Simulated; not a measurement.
Method: DFT PBE, scalar-relativistic, plane waves, PAW. Settings: cutoff 420 eV, Γ-centred meshes spaced at most about 0.3 Å⁻¹, and about 0.25 Å⁻¹ or finer for metals (2π included), Gaussian smearing. No spin polarisation.

Temperature and zero-point effects are left out.

Two forms of Ti2Si6Mo were relaxed alike.

A.

```cif
data_structure
_symmetry_space_group_name_H-M 'Fmmm'
_symmetry_Int_Tables_number 69
_cell_length_a 4.5473
_cell_length_b 8.1008
_cell_length_c 13.7221
_cell_angle_alpha 90.000
_cell_angle_beta 90.000
_cell_angle_gamma 90.000
_cell_volume 505.48
loop_
_atom_site_label
_atom_site_type_symbol
_atom_site_symmetry_multiplicity
_atom_site_Wyckoff_symbol
_atom_site_fract_x
_atom_site_fract_y
_atom_site_fract_z
_atom_site_occupancy
Ti1 Ti 8 i 0.00000 0.00000 0.67027 1
Si1 Si 16 m 0.00000 0.66825 0.66395 1
Si2 Si 8 h 0.00000 0.66610 0.00000 1
Mo1 Mo 4 a 0.00000 0.00000 0.00000 1
```

B.

```cif
data_structure
_symmetry_space_group_name_H-M 'Immm'
_symmetry_Int_Tables_number 71
_cell_length_a 3.1504
_cell_length_b 8.1296
_cell_length_c 9.8827
_cell_angle_alpha 90.000
_cell_angle_beta 90.000
_cell_angle_gamma 90.000
_cell_volume 253.11
loop_
_atom_site_label
_atom_site_type_symbol
_atom_site_symmetry_multiplicity
_atom_site_Wyckoff_symbol
_atom_site_fract_x
_atom_site_fract_y
_atom_site_fract_z
_atom_site_occupancy
Ti1 Ti 4 i 0.50000 0.50000 0.16813 1
Si1 Si 8 l 0.50000 0.16591 0.16248 1
Si2 Si 4 g 0.00000 0.66964 0.00000 1
Mo1 Mo 2 a 0.00000 0.00000 0.00000 1
```

Problem. Which arrangement of the elements on these sites is preferred, and by what margin?

Solution. They are level within the accuracy (under 1 meV/atom apart). The two share one framework of sites and differ in which element sits where. A has space group Fmmm (No. 69), 14.0 Å³/atom and no gap on its mesh; B has space group Immm (No. 71), 14.1 Å³/atom and no gap. Counting Si atoms around Mo and Ti (those within 1.25 times the shortest such distance or 1.15 times the sum of covalent radii, 1.27 where that leaves under three), A and B both have Ti 10, Mo 10. In A, Ti is surrounded by 10 Si at 2.65–2.70 Å, 2 Ti at 3.16 Å and 2 Mo at 3.26 Å; Si on a site of symmetry m is surrounded by 5 Si at 2.62–2.73 Å, 1 Mo at 2.63 Å, 4 Ti at 2.65–2.69 Å and 4 Si at 3.20–3.28 Å; around Mo lie 10 Si at 2.63–2.70 Å and 4 Ti at 3.26 Å; 1 more site not described. In B, around Ti lie 10 Si at 2.67–2.72 Å, 3 Ti at 3.15–3.32 Å and 1 Mo at 3.28 Å; around Si on a site of symmetry m lie 5 Si at 2.62–2.71 Å, 2 Mo at 2.62 Å, 3 Ti at 2.67–2.72 Å and 4 Si at 3.15–3.34 Å; Mo is surrounded by 10 Si at 2.62–2.69 Å, 2 Mo at 3.15 Å and 2 Ti at 3.28 Å; 1 more site not described. Both come from invented guesses. Shaken at random and relaxed again, B came back.

The k mesh leaves some 4 meV/atom of noise in the energy of each metallic cell. Cells without such a test can be saddle points.
